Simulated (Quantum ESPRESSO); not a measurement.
```
SiO2
1.0
    5.04071     0.00000     0.00000
    0.00000     6.98077     0.00000
    0.00000     0.00000     5.02315
O Si
8 4
Cartesian
  3.30857   2.09730   2.24957
  1.73214   4.88347   4.76114
  4.25249   5.58769   4.76114
  0.78822   1.39308   2.24957
  2.59949   6.61952   1.51980
  2.44122   0.36125   4.03138
  4.96157   3.12913   4.03138
  0.07914   3.85164   1.51980
  0.22960   4.36179   5.02119
  4.81111   2.61898   2.50962
  2.29075   0.87141   2.50962
  2.74996   6.10936   5.02119
```

The geometry is that of Materials Project entry mp-554089, symmetrised and not relaxed again.

Problem. What does norm-conserving PBEsol (Quantum ESPRESSO, 84 Ry, scalar-relativistic) give for the electronic structure near the Fermi level?

Solution. The PBEsol gap is direct, 5.82 eV at Γ. Another valence extremum on the path lies within 0.02 eV, too close to call. 

This is not the ordinary phase of the substance; no match was found in the copy of COD used, and its stability was not checked.

Letters of k points follow the standard setting of the lattice, whose axes may be ordered differently from the printed cell.
